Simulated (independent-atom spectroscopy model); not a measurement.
## X-ray reflectivity of TaN / CdTe / IrO₂ / Al₂O₃

Simulated: specular X-ray reflectivity by Parratt recursion with Névot-Croce roughness and Henke factors; no beam divergence or background; θ is the grazing angle of incidence, not 2θ. Photon energy 8047.8 eV; layers from the top.

| layer | density (g/cm³) | thickness (nm) | roughness of its top (nm) |
| --- | --- | --- | --- |
| TaN | 13.2 | 3.05 | 0.91 |
| CdTe | 5.14 | 14.6 | 0.49 |
| IrO₂ | 11.19 | 1.78 | 0.39 |
| Al₂O₃ | 3.95 | substrate | 0.59 |

```csv
θ (°),log₁₀ R
0.1,-0.02
0.15,-0.03
0.2,-0.05
0.25,-0.07
0.3,-0.16
0.35,-0.55
0.4,-0.54
0.45,-0.69
0.5,-1.16
0.55,-1.18
0.6,-1.05
0.65,-1.23
0.7,-1.77
0.75,-2.01
0.8,-1.68
0.85,-1.69
0.9,-2.05
0.95,-2.99
1,-2.76
1.05,-2.36
1.1,-2.41
1.15,-2.83
1.2,-3.95
1.25,-3.70
1.3,-3.21
1.35,-3.19
1.4,-3.37
1.45,-3.67
1.5,-4.06
1.55,-4.31
1.6,-4.04
1.65,-3.82
1.7,-3.83
1.75,-4.11
1.8,-4.88
1.85,-5.29
1.9,-4.45
1.95,-4.27
2,-4.38
2.05,-4.80
```

The reflectivity stays below one half from 0.35° on. Away from its ends the grid shows 6 minima deeper than 0.02 in log₁₀ R, and log₁₀ R is -4.8 at 2.05°.
